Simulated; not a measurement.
Calculated electrostatic potentials at the F nuclei for Li2BF5

Cell: a computed structure from the Materials Project (it need not be an observed phase), atoms as given.

Space group I4_1/amd:1 (No. 141); a = 5.2541, c = 12.1064 Å.

| site | Wyckoff | site symmetry | x | y | z |
| --- | --- | --- | --- | --- | --- |
| Li | 8d | .2/m. | 0.2500 | 0.5000 | 0.8750 |
| B | 4a | -4m2 | 0.0000 | 0.0000 | 0.0000 |
| F7 | 4b | -4m2 | 0.5000 | 0.0000 | 0.2500 |
| F9 | 16h | .m. | 0.7783 | 0.0000 | 0.0666 |

One atom of each set is listed; the run and its k-mesh use a cell of 16 atoms with edges of 7.10, 7.10, 7.10 Å.

Computed with an electronic-structure code: DFT, PBE, plane waves and PAW, scalar-relativistic, 420 eV cutoff, Γ-centred 6×6×6 k-points, Fermi–Dirac smearing 0.02 eV.

The potential at a nucleus is that of all electrons and the other nuclei. A higher potential binds the core electrons more strongly, so differences between sites of one element are the initial-state part of core-level shifts.

**Question.** Rank the F sites by the potential at the nucleus, lowest first, and give each against the lowest.
A. F9: 1 B at 1.42 Å, 2 Li at 2.09 Å
B. F7: 4 Li at 2.00 Å

**Answer.** B (0.00 V), A (2.68 V).

Run time: the run behind this (16 atoms in its input) took 40 s of wall time on one thread of Arm Neoverse N1. Launch command: `dft run input.yaml --threads 1 --pin off --max-ram 2560MiB --backend cpu --events-out ev --progress --plain --runs-dir out`. The host was shared, so the time is rough. The program was a development build.
